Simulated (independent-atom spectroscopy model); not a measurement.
## X-ray reflectivity of CuO / GaN

Calculated: specular X-ray reflectivity by Parratt recursion with Névot-Croce roughness and Henke factors; no beam divergence or background; θ is the grazing angle of incidence, not 2θ. Photon energy 8047.8 eV; layers from the top.

```tsv
layer	density (g/cm³)	thickness (nm)	roughness of its top (nm)
CuO	5.83	2.33	0.3
GaN	6.15	substrate	0.12
```

(θ (°), log₁₀ R): (0.100, -0.01), (0.150, -0.01), (0.200, -0.01), (0.250, -0.02), (0.300, -0.04), (0.350, -0.49), (0.400, -1.07), (0.450, -1.42), (0.500, -1.69), (0.550, -1.92), (0.600, -2.12), (0.650, -2.30), (0.700, -2.46), (0.750, -2.61), (0.800, -2.75), (0.850, -2.88), (0.900, -3.00), (0.950, -3.11), (1.000, -3.21), (1.050, -3.31), (1.100, -3.40), (1.150, -3.49), (1.200, -3.57), (1.250, -3.65), (1.300, -3.72), (1.350, -3.79), (1.400, -3.86), (1.450, -3.92), (1.500, -3.99), (1.550, -4.05), (1.600, -4.11), (1.650, -4.17), (1.700, -4.23), (1.750, -4.29), (1.800, -4.35), (1.850, -4.40), (1.900, -4.46), (1.950, -4.52), (2.000, -4.58), (2.050, -4.64), (2.100, -4.71), (2.150, -4.77), (2.200, -4.83), (2.250, -4.90), (2.300, -4.96), (2.350, -5.03), (2.400, -5.09), (2.450, -5.16), (2.500, -5.23), (2.550, -5.29), (2.600, -5.36), (2.650, -5.42), (2.700, -5.49), (2.750, -5.55), (2.800, -5.61), (2.850, -5.67), (2.900, -5.73), (2.950, -5.78), (3.000, -5.83), (3.050, -5.88)

The reflectivity stays below one half from 0.35° on. Away from its ends the grid shows no minima deeper than 0.02 in log₁₀ R, and log₁₀ R is -5.9 at 3.05°.
